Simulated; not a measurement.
The relaxed structure here is a generated cell of PbSe: the first start was made by placing the elements on the sites of a structure type, and the end was not matched to a known phase here, so it may be hypothetical. Known forms of PbSe include space group No. 225.

A relaxed structure of PbSe. Space group P-6m2 (No. 187), AFLOW prototype AB_hP2_187_d_a (B_h, as in WC). All values below come from PBEsol (plane waves to 420 eV, PAW, scalar-relativistic).

```cif
data_PbSe
_chemical_formula_sum 'Pb1 Se1'
_space_group_name_H-M_alt 'P-6m2'
_space_group_IT_number 187
_space_group_name_Hall 'P -6 2'
_cell_length_a 4.12442
_cell_length_b 4.12442
_cell_length_c 3.88369
_cell_angle_alpha 90.000
_cell_angle_beta 90.000
_cell_angle_gamma 120.000
loop_
_atom_site_label
_atom_site_type_symbol
_atom_site_symmetry_multiplicity
_atom_site_Wyckoff_symbol
_atom_site_fract_x
_atom_site_fract_y
_atom_site_fract_z
_atom_site_occupancy
Pb1 Pb 1 e 0.66667 0.33333 0.00000 1
Se1 Se 1 d 0.33333 0.66667 0.50000 1
```

- Volume per atom: 28.61 Å³
- Band gap: no gap (metallic)
- Density of states at the Fermi level: about 0.21 states/eV/atom (0.05 eV Fermi–Dirac broadening, 13×13×12 k-mesh)
- Shortest distances: Pb–Se 3.07 Å
- k-mesh: 13×13×12

Band energies at high-symmetry points (eV from the Fermi level; labels of this space group; no spin-orbit coupling), from −5 eV up to 2.5 eV:

```
point                 energies
-----  -----------------------
Γ            -2.16 -1.40 -1.40
M       -2.58 -1.84 -0.94 2.01
K        -4.18 -0.74 0.43 1.66
A        -0.71 -0.71 0.35 0.88
L       -4.16 -4.11 -1.15 1.92
H      -4.18 -4.00 -2.25 -0.53
```

No spin polarisation in the result.

The run could not lose the symmetry of its start: the end is stationary, and may be a saddle point rather than a minimum.

It was reached from a disturbed copy of a P4mm (No. 99) cell, against which it lies -0.07 eV/atom.
